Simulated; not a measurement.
## NaMgF3: symmetry broken, then relaxed

The calculation used an electronic-structure code, DFT PBE, scalar-relativistic, plane waves, PAW. The runs took a 420 eV cutoff, a Γ-centred 6×6×6 mesh and Gaussian smearing (0.05 eV). No spin polarisation. Energies are free energies at this smearing, counted from the undisturbed cell; pressure is positive in compression.

Reference structure (relaxed at this level; it needn't be the usual structure):

```
Na Mg F
1.0
     3.95466    0.00000    0.00000
     0.00000    3.95466    0.00000
     0.00000    0.00000    3.95466
Na Mg F
1 1 3
Direct
  0.00000 0.00000 0.00000
  0.50000 0.50000 0.50000
  0.50000 0.50000 0.00000
  0.50000 0.00000 0.50000
  0.00000 0.50000 0.50000
```

The atoms are displaced (Å, in the unstrained cell):

```tsv
atom	ux	uy	uz
Na1	0.209	-0.134	-0.411
Mg2	0.209	-0.134	-0.411
F3	-0.140	0.089	0.274
F4	-0.140	0.089	0.274
F5	-0.140	0.089	0.274
```

Cell and atoms are then relaxed.

Problem. Does the relaxation return to the undisturbed structure?

Solution. No. It ends 1.1 meV/atom below it, nearly level but in another symmetry or volume. The disturbance itself cost 1044.9 meV/atom. The final space group reads P4mm (tolerance 0.05 Å) and the volume changes by 0.80 %.

Final structure:

```
Na Mg F
1.0
     3.96070   -0.00004   -0.00243
    -0.00004    3.96081    0.00023
    -0.00243    0.00023    3.97383
Na Mg F
1 1 3
Direct
  0.00283 0.99970 0.93328
  0.49976 0.50003 0.50524
  0.49861 0.50013 0.01054
  0.49926 0.00005 0.52546
  0.99955 0.50010 0.52548
```

The relaxation, step by step (energy from the first step; small jumps at an unchanged geometry come where the plane waves are selected anew for the new cell):

```csv
step,ΔE (meV/atom),largest force component (eV/Å),pressure (GPa)
1,0.0,25.576,35.42
2,-603.6,11.120,13.91
3,-886.3,4.041,3.54
4,-1009.6,1.407,2.92
5,-1042.7,0.235,-0.49
6,-1045.6,0.009,0.11
7,-1045.6,0.002,-0.04
8,-1046.0,0.002,0.03
```


Cost: 3 runs of about 5.2 core-minutes in all, on Arm Neoverse N1 (shared hosts).